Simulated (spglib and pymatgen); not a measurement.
TiRu in Pm-3m

```cif
data_RuTi
_chemical_formula_sum 'Ti1 Ru1'
_space_group_name_H-M_alt 'Pm-3m'
_space_group_IT_number 221
_space_group_name_Hall '-P 4 2 3'
_cell_length_a 3.06957
_cell_length_b 3.06957
_cell_length_c 3.06957
_cell_angle_alpha 90.000
_cell_angle_beta 90.000
_cell_angle_gamma 90.000
loop_
_atom_site_label
_atom_site_type_symbol
_atom_site_symmetry_multiplicity
_atom_site_Wyckoff_symbol
_atom_site_fract_x
_atom_site_fract_y
_atom_site_fract_z
_atom_site_occupancy
Ti1 Ti 1 a 0.00000 0.00000 0.00000 1
Ru1 Ru 1 b 0.50000 0.50000 0.50000 1
```

Decompose the zone-centre vibrations into irreducible representations and say which are IR or Raman active.

Point group m-3m, 2 atoms in the primitive cell, 6 modes. Γ = 2T1u. Acoustic: T1u. IR active: T1u. Raman active: none. Silent: none. (Labels as in phonopy's character tables, standard setting.)

Coordinates from mp-592 of the Materials Project (computed, not measured). Analysis: spglib and pymatgen, 0.01 Å.
